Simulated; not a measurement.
Crystals of one structure type (anatase), relaxed and computed with PBE (plane waves, PAW).

```json
[
 {"crystal": "SiSe2", "a (Å)": "(withheld)", "V (Å³/atom)": "(withheld)", "ΔH_f (eV/atom)": "(withheld)", "gap (eV)": "(withheld)"},
 {"crystal": "GeSe2", "a (Å)": "5.477", "V (Å³/atom)": "25.45", "ΔH_f (eV/atom)": "0.07", "gap (eV)": "none"},
 {"crystal": "SnSe2", "a (Å)": "5.695", "V (Å³/atom)": "30.39", "ΔH_f (eV/atom)": "-0.13", "gap (eV)": "0.21"},
 {"crystal": "PtSe2", "a (Å)": "5.058", "V (Å³/atom)": "25.68", "ΔH_f (eV/atom)": "-0.03", "gap (eV)": "none"}
]
```

Problem. What belongs in the gaps?

Solution. 
- SiSe2, a (Å): 5.180
- SiSe2, V (Å³/atom): 23.49
- SiSe2, ΔH_f (eV/atom): -0.06
- SiSe2, gap (eV): 0.31

Constructed cells (a structure type filled with these elements, in neither database checked): SiSe2, anatase; GeSe2, anatase; SnSe2, anatase; PtSe2, anatase. All cells were relaxed under the symmetry of their starts (and spin orders); stability against distortions was not tested throughout. Rows with no word on spin ran without spin polarisation. Spin–orbit coupling is left out wherever it is not named.

Potentials: the later of the program's two PAW sets.

Formation energies count from the lowest solids of the elements computed at the same level, not from gases.
